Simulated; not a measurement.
Al$_{3}$V:
```cif
data_Al3V
_chemical_formula_sum 'Al3 V1'
_space_group_name_H-M_alt 'P 1'
_space_group_IT_number 1
_cell_length_a 4.85503
_cell_length_b 4.85503
_cell_length_c 4.85503
_cell_angle_alpha 135.177
_cell_angle_beta 135.177
_cell_angle_gamma 65.255
loop_
_space_group_symop_operation_xyz
  'x, y, z'
loop_
_atom_site_label
_atom_site_type_symbol
_atom_site_fract_x
_atom_site_fract_y
_atom_site_fract_z
_atom_site_occupancy
Al1 Al 0.50000 0.50000 0.00000 1
Al2 Al 0.75000 0.25000 0.50000 1
Al3 Al 0.25000 0.75000 0.50000 1
V1 V 0.00000 0.00000 0.00000 1
```

Relaxed with LDA.

### Question
Decompose the optical modes at the zone centre into irreducible representations, and say which are infrared and Raman allowed.

### Answer
Point group 4/mmm: Γ_opt = 2A2u + B1g + Eg + 2Eu. Infrared: A2u, Eu. Raman: B1g, Eg.

### Question
Assign frequencies (DFPT, DFT-LDA with PAW potentials).

### Answer
A2u 224, Eu 248, B1g 280, Eu 339, A2u 348, Eg 398 cm⁻¹.

Subscripts of B labels follow the axes of the standard setting.

Space group I4/mmm. The first step of the workflow began from a Materials Project structure, measured or hypothetical; the Crystallography Open Database copy checked does not list it. Whether it is the stable phase at ambient conditions was not checked. Symmetry was held in the LDA relaxation; whether a distortion lowers the energy is not shown. The run is not spin-polarised. As this level gives no gap, phonon frequencies hold no LO–TO term and depend on the k-mesh and smearing (Fermi–Dirac, 0.1 eV here).

Potentials: the later of the program's two PAW sets.
